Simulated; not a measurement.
A: WSi$_{2}$ (MoSi2 type, space group I4/mmm), a = b = 3.2026 Å, c = 7.8157 Å, α = β = γ = 90.00°
B: Cr₂N (space group P-31m), a = b = 4.7188 Å, c = 4.3589 Å, α = β = 90.00°, γ = 120.00°
C: ZnGeP2 (chalcopyrite), a = b = 5.424 Å, c = 10.709 Å, α = β = γ = 90.00°

Scan: energy against volume (even scaling of the relaxed cell, symmetry kept). All come from one method, each on a k mesh of its own. All were relaxed with their symmetry unable to fall. Cr2N is run without spin polarisation. Relaxed ZnGeP2 has the space group of a phase filed in the COD or a table of measured cells, and wasn't matched to it further. Spin-orbit coupling is left out. WSi2 is run without spin polarisation.

Task: Rank these by bulk modulus at fixed cell shape (fitted) (highest first), as PBEsol (plane waves to 420 eV, PAW, scalar-relativistic) gives it.

Result: B (312 GPa), A (233 GPa), C (83.3 GPa)

(Under strain, the slope of the energy per volume gives the stress and its curvature an elastic modulus.)
